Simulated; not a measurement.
Here is the system:

Al$_{2}$O$_{3}$:
```yaml
crystal:
  lattice:
    - [2.37884, 1.37342, 4.33075]
    - [-2.37884, 1.37342, 4.33075]
    - [0.00000, -2.74685, 4.33075]
  atoms:
    - { symbol: Al, position: [0.14816, 0.14816, 0.14816] }
    - { symbol: Al, position: [0.85184, 0.85184, 0.85184] }
    - { symbol: Al, position: [0.35184, 0.35184, 0.35184] }
    - { symbol: Al, position: [0.64816, 0.64816, 0.64816] }
    - { symbol: O, position: [0.94368, 0.55632, 0.25000] }
    - { symbol: O, position: [0.05632, 0.44368, 0.75000] }
    - { symbol: O, position: [0.25000, 0.94368, 0.55632] }
    - { symbol: O, position: [0.75000, 0.05632, 0.44368] }
    - { symbol: O, position: [0.55632, 0.25000, 0.94368] }
    - { symbol: O, position: [0.44368, 0.75000, 0.05632] }
```

This is the r²SCAN-relaxed structure.

### Question
All from r²SCAN (plane waves, PAW), unless another level is named. Predict the Bader charges.

### Answer
Al +2.59, O -1.73 e.

### Question
Next, the Born charges (a third of the trace)?

### Answer
Al +2.97, O -1.98 e.

### Question
And the static dielectric constant ε0 (ions relaxed, cell fixed)?

### Answer
9.19 (xx = yy), 11.1 (zz).

### Question
And the electronic dielectric constant ε∞ (DFPT)?

### Answer
3.07 (xx = yy), 3.04 (zz).

Space group R-3c (corundum). The cell was relaxed with r²SCAN under the symmetry of its start; phonons on a q-mesh show no instability.

Potentials: the earlier of the program's two PAW sets. The files were generated under PBE; for other functionals the program regenerates the frozen cores, and for LDA and PBEsol the local potential too.
